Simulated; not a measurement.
Simulated powder pattern, Co Kα, λ = 1.79026 Å (kinematic, ideal powder, no thermal factors, no anomalous dispersion; the 30 strongest lines at most, above 1 %, up to 2θ = 90°):

```json
[
 {"2θ (°)": "35.92", "d (Å)": "2.903", "I/Imax (%)": "92"},
 {"2θ (°)": "51.71", "d (Å)": "2.053", "I/Imax (%)": "100"},
 {"2θ (°)": "64.56", "d (Å)": "1.676", "I/Imax (%)": "24"},
 {"2θ (°)": "76.15", "d (Å)": "1.451", "I/Imax (%)": "16"},
 {"2θ (°)": "87.18", "d (Å)": "1.298", "I/Imax (%)": "34"}
]
```

The pattern belongs to a structure relaxed with PBEsol in a plane-wave PAW code.

Problem. Which compound is it?
A) B, diamond
B) TePd, CsCl type
C) BAs, CsCl type
D) TaAs, CsCl type

Solution. C, BAs, CsCl type

Problem. Give the lattice parameters.

Solution. a = 2.903 Å.

Space group Pm-3m (CsCl type). The start of the workflow was typed in or built on a structure type; neither database checked (COD, Materials Project) lists it. It is not the phase usual at ambient conditions (space group No. 216). Symmetry was held in the PBEsol relaxation. At this level the phase is dynamically unstable (imaginary phonons). The volume moved by 26 % from the start of the relaxation. Its formation energy is positive at this level, so the cell may be metastable or incomplete.

Potentials: the earlier of the program's two PAW sets. The files were generated under PBE; for other functionals the program regenerates the frozen cores, and for LDA and PBEsol the local potential too.
